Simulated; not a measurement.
A starting guess for Si₂Ru:

```yaml
crystal:
  lattice:
    - [0.00000, 2.94639, 2.94639]
    - [2.94639, 0.00000, 2.94639]
    - [2.94639, 2.94639, 0.00000]
  atoms:
    - { symbol: Ru, position: [0.00000, 0.00000, 0.00000] }
    - { symbol: Si, position: [0.25000, 0.25000, 0.25000] }
    - { symbol: Si, position: [0.75000, 0.75000, 0.75000] }
```

### Question
What pressure does LDA in a plane-wave PAW code find here?

### Answer
-19.6 GPa.

### Question
Cell and atoms are relaxed under the start's symmetry. What changes?

### Answer
The volume shrinks by 14.0 % and the energy changes by -173 meV/atom; space group Fm-3m. Structure at the end of this first relaxation, on a coarse k-mesh:
```yaml
crystal:
  lattice:
    - [0.00000, 2.80194, 2.80194]
    - [2.80194, 0.00000, 2.80194]
    - [2.80194, 2.80194, 0.00000]
  atoms:
    - { symbol: Ru, position: [0.00000, 0.00000, 0.00000] }
    - { symbol: Si, position: [0.25000, 0.25000, 0.25000] }
    - { symbol: Si, position: [0.75000, 0.75000, 0.75000] }
```

The cell is a constructed one: a structure type filled with these elements; the Crystallography Open Database copy checked does not list it. Its standing as an ambient phase is unchecked. The LDA relaxation kept the symmetry of its start; whether a distortion lowers the energy is not shown. The run is not spin-polarised.

Potentials: the later of the program's two PAW sets.
